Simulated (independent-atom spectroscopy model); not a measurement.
Calculated for a thin film: kinematic factor at the mean atomic weight, Rutherford cross section in the laboratory frame with L'Ecuyer screening, area = atoms × cross section. Energy loss, isotope splitting and nuclear resonances are left out, resolution is ideal, and atoms about as light as the ion give no peak. Conditions: 1.5 MeV ⁴He ions, scattering angle 170°.

Task: Which composition gives this spectrum?

```
energy (keV)  relative intensity
         849                 6.2
        1364               100.0
```

In this model the signal per atom, relative to the largest, is 0.0414 for the peak at 849, 1.00 for the peak at 1364.

A. ErSi₂
B. ErSi
C. Er₂Si₃
D. Er₅Si₃

Result: C. Assignments: 849 Si, 1364 Er. Intensity over signal per atom gives Si 6.2/0.0414 ≈ 150, Er 100.0/1.00 ≈ 100, in the ratio 3 : 2.
